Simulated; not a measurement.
The relaxed structure here is a generated cell of TiTe2: the first start was made by placing the elements on the sites of a structure type, and the end was not matched to a known phase here, so it may be hypothetical. Known forms of TiTe2 include space group No. 164.

One stationary structure of TiTe2. Space group I4/mcm (No. 140). Calculation: PBEsol (plane waves to 420 eV, PAW, scalar-relativistic).

```xyz
6
Lattice="-3.3107 3.3107 3.0399 3.3107 -3.3107 3.0399 3.3107 3.3107 -3.0399" Properties=species:S:1:pos:R:3 pbc="T T T"
Te     4.3923     1.0816     0.0000
Te     1.0816     2.2291     0.0000
Te     2.2291     1.0816     3.0399
Te    -1.0816     2.2291     3.0399
Ti     0.0000     0.0000     4.5599
Ti     0.0000     0.0000     1.5200
```

```json
{
  "volume_per_atom": "22.21 Å³",
  "density": "7.55 g/cm³",
  "band_gap": "no gap (metallic)",
  "Density of states at the Fermi level": "about 0.71 states/eV/atom (0.05 eV Fermi–Dirac broadening, 11×11×11 k-mesh)",
  "shortest_distances": "Te–Ti 2.91 Å; Ti–Ti 3.04 Å; Te–Te 3.06 Å",
  "k-mesh": "11×11×11"
}
```

Band energies at high-symmetry points (eV from the Fermi level; labels of this space group; no spin-orbit coupling), from −5 eV up to 1.3 eV:

| point | energies |
|---|---|
| Γ | -4.29 -4.29 -4.29 -4.03 -3.84 -2.25 -1.18 -0.16 0.31 0.53 0.53 0.93 1.06 1.06 |
| X | -4.61 -4.59 -4.44 -3.78 -3.61 -3.16 -1.40 -1.30 -0.98 -0.62 0.18 0.52 1.04 1.08 |
| M | -4.72 -4.52 -4.52 -3.42 -1.90 -1.45 -0.78 -0.78 -0.69 0.21 0.43 0.50 0.50 |
| Z | -4.88 -4.54 -4.54 -3.22 -1.95 -1.46 -0.84 -0.84 -0.67 0.18 0.43 0.49 0.49 |
| Z0 | -4.88 -4.54 -4.54 -3.22 -1.95 -1.46 -0.84 -0.84 -0.67 0.18 0.43 0.49 0.49 |
| P | -4.81 -4.81 -4.40 -4.40 -3.67 -3.67 -2.84 -2.84 -2.57 -2.57 -0.79 -0.79 0.61 0.61 1.12 1.12 |
| N | -4.18 -4.18 -3.41 -3.41 -2.57 -2.57 -1.55 -1.55 -0.73 -0.73 0.43 0.43 1.05 1.05 1.20 1.20 |

No spin polarisation in the result.

The run could not lose the symmetry of its start: the end is stationary, and may be a saddle point rather than a minimum.
